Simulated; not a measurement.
Mg2Sn (antifluorite type, space group Fm-3m)

```
Mg2Sn
1.0
    0.00000     3.40801     3.40801
    3.40801     0.00000     3.40801
    3.40801     3.40801     0.00000
Sn Mg
1 2
Direct
  0.00000   0.00000   0.00000
  0.25000   0.25000   0.25000
  0.75000   0.75000   0.75000
```

Scan: atom 1 (Sn, nearest neighbour Mg at 2.951 Å; its periodic images, 4.8 Å or more away, move with it) is displaced along Cartesian z, direction (0.000, 0.000, 1.000) in Cartesian axes, by s. The other atoms stay.

Level of theory: PBE (plane waves to 420 eV, PAW, scalar-relativistic). k mesh 10×10×10 (Γ-centred), Fermi-Dirac smearing 0.05 eV. The energy includes the smearing's −TS. With partly filled bands, energies and forces of such displacements shift with the k mesh and the smearing. At this level the bands of Mg2Sn touch or barely overlap; measurements give the solid a gap. Mg2Sn was relaxed with its symmetry unable to fall. The PAW data are the program's earlier set. The zero of ΔE is the undisplaced structure. The last digit holds for this mesh only.

| s (Å) | ΔE (meV/cell) |
|---|---|
| -0.300 | 188.3 |
| -0.240 | 121.1 |
| -0.180 | 68.4 |
| -0.120 | withheld |
| -0.060 | 7.6 |
| 0.000 | 0.0 |
| 0.060 | 7.6 |
| 0.120 | withheld |
| 0.180 | 68.4 |
| 0.240 | 121.1 |
| 0.300 | 188.3 |

Q: Fit an even polynomial form (powers 2, 4) to the given rows and predict ΔE at s = 0.120.

A: Least squares on the 9 given rows: ΔE = (2121)·s² + (-320.6)·s⁴, in meV/cell with s in Å; root-mean-square residual 0.02 meV/cell. At 0.120 the fit gives 30.5 meV/cell; the calculation gives 30.5 meV/cell, the same to the digits shown. The quadratic term alone would give 30.5 meV/cell.

(For displaced atoms, the force is minus the slope of the energy, and its curvature is a force constant, which sets phonon frequencies.)
